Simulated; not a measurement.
CeP:
```xyz
2
Lattice="0.0000 2.9636 2.9636 2.9636 0.0000 2.9636 2.9636 2.9636 0.0000" Properties=species:S:1:pos:R:3 pbc="T T T"
Ce     0.0000     0.0000     0.0000
P      2.9636     2.9636     2.9636
```
Starting moments (μB, in the order of the atoms Ce P): 1.0 0.0.

This is the r²SCAN-relaxed structure.

### Question
All from DFT-r²SCAN with PAW potentials, unless another level is named. Estimate the electronic character.

### Answer
metallic (no gap).

### Question
And the formation energy from the elements (no fitted shifts)?

### Answer
-1.77 eV/atom.

### Question
What about the density of states at the Fermi level?

### Answer
1.5 states/eV per atom (mean over ±0.08 eV).

Space group Fm-3m (rock salt). The workflow started from an entry of the Crystallography Open Database (COD). Its standing as an ambient phase is unchecked. The r²SCAN relaxation kept the symmetry of its start; its stability against distortions is not shown here. Spin order of the final state: ferromagnetic, chosen from 3 collinear starts compared on coarse meshes (ties went to the first, and starts can fall back to one state), not a proven ground state. The 4f shell is in the valence, and the state reached may lie above the lowest one. Other orbital occupations within this spin state were not tried. No Hubbard U is applied. The references for the formation energy are fcc cerium, run without spin polarisation, and black phosphorus; a magnetic state of cerium could lie lower and would make the formation energy less negative. Spin–orbit coupling is left out wherever it is not named.

Potentials: the later of the program's two PAW sets.
